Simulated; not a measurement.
A starting guess for InGaSbAs:

```yaml
crystal:
  lattice:
    - [4.29709, 0.00000, 0.00000]
    - [0.00000, 4.29709, 0.00000]
    - [0.00000, 0.00000, 6.07700]
  atoms:
    - { symbol: In, position: [0.00000, 0.00000, 0.00000] }
    - { symbol: As, position: [0.50000, 0.00000, 0.24852] }
    - { symbol: Ga, position: [0.50000, 0.50000, 0.49851] }
    - { symbol: Sb, position: [0.00000, 0.50000, 0.75000] }
```

Question: What pressure and largest force component does the unnamed program at the PBEsol level (PAW) find here?

Answer: 1.8 GPa and 1.49 eV/Å.

Question: Cell and atoms are relaxed under the start's symmetry. What changes?

Answer: The volume grows by 1.2 % and the energy changes by -67 meV/atom; space group Pmm2. Structure at the end of this first relaxation, on a coarse k-mesh:
```yaml
crystal:
  lattice:
    - [4.32751, 0.00000, 0.00000]
    - [0.00000, 4.28554, 0.00000]
    - [0.00000, 0.00000, 6.12178]
  atoms:
    - { symbol: In, position: [0.00000, 0.00000, 0.01805] }
    - { symbol: As, position: [0.50000, 0.00000, 0.26618] }
    - { symbol: Ga, position: [0.50000, 0.50000, 0.48348] }
    - { symbol: Sb, position: [0.00000, 0.50000, 0.72932] }
```

The start of the workflow was typed in or built on a structure type; neither database checked (COD, Materials Project) lists it. Whether it is the stable phase at ambient conditions was not checked. Symmetry was held in the PBEsol relaxation; whether a distortion lowers the energy is not shown. Spin–orbit coupling is left out wherever it is not named.

Potentials: the earlier of the program's two PAW sets. The files were generated under PBE; for other functionals the program regenerates the frozen cores, and for LDA and PBEsol the local potential too.
